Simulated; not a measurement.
AlN:
Space group P6₃mc (No. 186); a = b = 3.105 Å, c = 4.969 Å, α = β = 90.00°, γ = 120.00°

```json
[
 {"atom": "Al", "site": "2b", "symmetry": "3m.", "x": "0.6667", "y": "0.3333", "z": "0.0036"},
 {"atom": "N", "site": "2b", "symmetry": "3m.", "x": "0.3333", "y": "0.6667", "z": "0.1216"}
]
```

Relaxed at zero pressure with HSE06 in a plane-wave PAW code.

Task: The volume is raised by 3 % and shape and atoms relax at that volume. What pressure results, and how do the axes share the change?

Result: -6.0 GPa; a 0.9 %, b 0.9 %, c 1.1 %; the energy rises by 6 meV/atom.

Task: The gap sampled on the k-mesh is 5.62 eV before. And after?

Result: 5.34 eV.

Task: Give the new structure.

Result: 
Space group P6₃mc (No. 186); a = b = 3.134 Å, c = 5.023 Å, α = β = 90.00°, γ = 120.00°

| atom | site | symmetry | x | y | z |
|---|---|---|---|---|---|
| Al | 2b | 3m. | 0.6667 | 0.3333 | 0.0034 |
| N | 2b | 3m. | 0.3333 | 0.6667 | 0.1218 |

The phase is kept; no other phase was compared at this pressure.

Space group P6_3mc (wurtzite). The HSE06 relaxation kept the symmetry of its start.

Potentials: the later of the program's two PAW sets.
